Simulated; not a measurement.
AlBRu:
```yaml
crystal:
  lattice:
    - [1.61766, -6.73174, 0.00000]
    - [1.61766, 6.73174, 0.00000]
    - [0.00000, 0.00000, 3.05658]
  atoms:
    - { symbol: Al, position: [0.69732, 0.30268, 0.25000] }
    - { symbol: Al, position: [0.30268, 0.69732, 0.75000] }
    - { symbol: B, position: [0.47001, 0.52999, 0.75000] }
    - { symbol: B, position: [0.52999, 0.47001, 0.25000] }
    - { symbol: Ru, position: [0.09412, 0.90588, 0.75000] }
    - { symbol: Ru, position: [0.90588, 0.09412, 0.25000] }
```

Relaxed with r²SCAN. Special points in fractions of this cell's reciprocal vectors: Γ (0.000, 0.000, 0.000); Y (-0.500, 0.500, 0.000); C0 (-0.264, 0.736, 0.000); Σ0 (0.264, 0.264, 0.000); Z (0.000, 0.000, 0.500); A0 (0.264, 0.264, 0.500); E0 (-0.264, 0.736, 0.500); T (-0.500, 0.500, 0.500); S (0.000, 0.500, 0.000); R (0.000, 0.500, 0.500).

Problem. List the band energies nearest the Fermi level at these points for r²SCAN in a plane-wave PAW code.

Solution. In eV from the Fermi level; about four levels below and three above (degenerate sets whole), none deeper than 8.9 eV; points with the same levels are listed once.

```tsv
k	below	above
Γ	-1.58 -1.21 -1.03 -0.98	1.00 1.84 2.40
Y	-1.36 -1.20 -0.66 -0.05	1.22 4.03 4.44
C0	-2.49 -0.95 -0.88 -0.32	1.38 2.21 2.42
Z	-2.07 -2.07 -0.53 -0.53	0.31 0.31 3.65 3.65
A0	-2.37 -2.37 -0.23 -0.23	0.98 0.98 1.96 1.96
T	-2.18 -2.18 -1.03 -1.03	0.35 0.35 2.92 2.92
S	-2.50 -0.94 -0.82 -0.33	1.39 1.91 2.90
R	-2.35 -2.35 -0.29 -0.29	1.00 1.00 1.84 1.84
```

Space group Cmcm. The start of the workflow was typed in or built on a structure type; neither database checked (COD, Materials Project) lists it. Whether it is the stable phase at ambient conditions was not checked. Symmetry was held in the r²SCAN relaxation; whether a distortion lowers the energy is not shown. No spin polarisation was allowed. Scalar-relativistic: spin–orbit coupling is off unless named, which matters more the heavier the elements.

Potentials: the earlier of the program's two PAW sets. The files were generated under PBE; for other functionals the program regenerates the frozen cores, and for LDA and PBEsol the local potential too.
